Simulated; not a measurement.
GaN:
```
GaN
1.0
    0.00000     2.10968     2.10968
    2.10968     0.00000     2.10968
    2.10968     2.10968     0.00000
N Ga
1 1
Direct
  0.00000   0.00000   0.00000
  0.50000   0.50000   0.50000
```

This is the PBEsol-relaxed structure.

Task: All from plane-wave PAW PBEsol, unless another level is named. Estimate the smallest direct gap on the standard path.

Result: 2.80 eV.

Task: What about the formation energy from the elements (no fitted shifts)?

Result: -15 kJ/mol of atoms.

Task: Predict the electron effective mass.

Result: 0.18, 0.18, 0.47 mₑ (principal values).

Task: Predict the conduction-band minimum.

Result: at X (3 equivalent valleys).

Task: Next, the weight of the conduction-edge state by species (Voronoi cells)?

Result: Ga 73 %, N 27 %.

Task: And the weight of the valence-edge state by species (Voronoi cells)?

Result: N 90 %, Ga 10 %.

Space group Fm-3m (rock salt). This is a known high-pressure phase of the composition, computed here at zero pressure and temperature. The cell was relaxed with PBEsol under the symmetry of its start; phonons on a q-mesh show no instability. The references are the lowest solids computed at this level, not always the standard phases (solids in place of the gases). Scalar-relativistic: spin–orbit coupling is off unless named, which matters more the heavier the elements.

Potentials: the later of the program's two PAW sets.
